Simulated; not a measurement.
ZnO in space group Pm-3n (No. 223; Zn on 6c, O on 6d) under volume change, the unnamed program at the PBE level (PAW), scaled uniformly.

| V (Å³/atom) | E − E(relaxed) (meV/atom) | P (GPa) | gap on the k-mesh (eV) |
|---|---|---|---|
| 13.725 | 47.2 | 12.11 | 1.11 |
| 14.178 | 19.8 | 7.40 | 1.10 |
| 14.630 | 4.7 | 3.41 | 1.08 |
| 15.082 | 0.0 | 0.01 | 1.05 |
| 15.535 | 4.1 | -2.87 | 1.03 |
| 15.987 | 15.8 | -5.32 | 1.00 |
| 16.440 | 33.8 | -7.39 | 0.97 |

Q: What does a third-order Birch–Murnaghan fit give for V₀, B₀ and B′?

A: V₀ = 15.08 Å³/atom, B₀ = 104 GPa, B′ = 4.4.

Q: How does the gap respond to pressure near equilibrium?

A: dE_g/d ln V ≈ -0.8 eV, so dE_g/dP = −(dE_g/d ln V)/B₀ ≈ 8.1 meV/GPa (for the gap sampled on this mesh).

The start of the workflow was typed in or built on a structure type; neither database checked (COD, Materials Project) lists it. It is not the phase usual at ambient conditions (space group No. 186). Symmetry was held in the PBE relaxation; its stability against distortions is not shown here.

Potentials: the later of the program's two PAW sets.
